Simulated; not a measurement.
System: LiNiS$_{2}$, 4 atoms in the cell.

Theory: PBE+U, plane waves, PAW datasets (generated soft set 1) (development build).

Cutoff 420 eV; k-mesh 3×3×3 Γ-centred; Fermi–Dirac smearing of 0.15 eV; starting moments Ni1 3 μB; U(eff) = 6 eV on Ni d (Dudarev, default projectors).

```
CELL_PARAMETERS angstrom
1.79983 -1.00187 5.93480
0.05783 1.95526 5.90903
-1.69423 -1.00768 5.90208
ATOMIC_POSITIONS crystal
Ni 0.31711 0.19352 0.77255
Li 0.77792 0.69213 0.32457
S 0.58473 0.46315 0.99218
S 0.06892 0.93538 0.50488
```

Forces on the other atoms:

| atom | Fx (eV/Å) | Fy (eV/Å) | Fz (eV/Å) |
| --- | --- | --- | --- |
| Ni1 | 0.286 | 0.133 | -0.243 |
| S4 | -0.205 | 0.016 | -0.383 |

(1) What forces (eV/Å) act on S3 and Li2, and what is the pressure?

Results:

(1) S3: (-0.480, -0.300, 0.987); Li2: (0.398, 0.152, -0.361). The pressure is 0.38 GPa.

The stress includes the program's correction for the finite plane-wave basis.

The k-mesh is coarse, so these values belong to this mesh and can lie far from the converged ones. The cell is a model and need not be the structure known for this compound. With open shells the self-consistent state may not be the lowest one.
